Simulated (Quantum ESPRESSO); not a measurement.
**KLaF4: field gradients at the nuclei**

```xyz
6
Lattice="4.0735 0.0000 0.0000 0.0000 4.0735 0.0000 0.0000 0.0000 6.1535" Properties=species:S:1:pos:R:3 pbc="T T T"
K      0.0000     0.0000     0.0000
La     2.0367     2.0367     3.0768
F      2.0367     0.0000     4.4083
F      2.0367     0.0000     1.7452
F      0.0000     2.0367     4.4083
F      0.0000     2.0367     1.7452
```
The geometry is a computed Materials Project entry, not a measured one. It is KLaF4 in P4/mmm; whether this form has been observed was not checked. Stability against distortions was not tested. The run has no spin polarisation.

Computed: field gradients by PBE PAW (JTH datasets; density from pw.x of a modified build of Quantum ESPRESSO, gradients reconstructed from it by a script), 30 Ha, k-mesh 6×6×4 through Γ.

```csv
site,site symmetry,Vzz (a.u.),η_Q,∣C_Q∣ (MHz)
K (atom 1),4/mmm,-0.191,0.00,2.62 (³⁹K)
La (atom 2),4/mmm,0.702,0.00,33.0 (¹³⁹La)
"F (atoms 3, 4, 5, 6)",2mm,0.218,0.96,–
```

Quadrupole moments taken as inputs (sizes, barn, from the tables of PySCF and pymatgen): ³⁹K 0.0585, ¹³⁹La 0.2.

Principal values are ordered |Vxx| ≤ |Vyy| ≤ |Vzz|, η = (Vxx − Vyy)/Vzz, and C_Q = eQVzz/h is given by its size. Cores are frozen. Against all-electron runs on small test molecules, this scheme's |Vzz| missed by +10 % on K, −6 to +4 % (−29 % in KF) on F. La had no test against all-electron runs. Spin–orbit coupling is left out, a limit on La. Where η passes 0.9 the sign of Vzz means little.
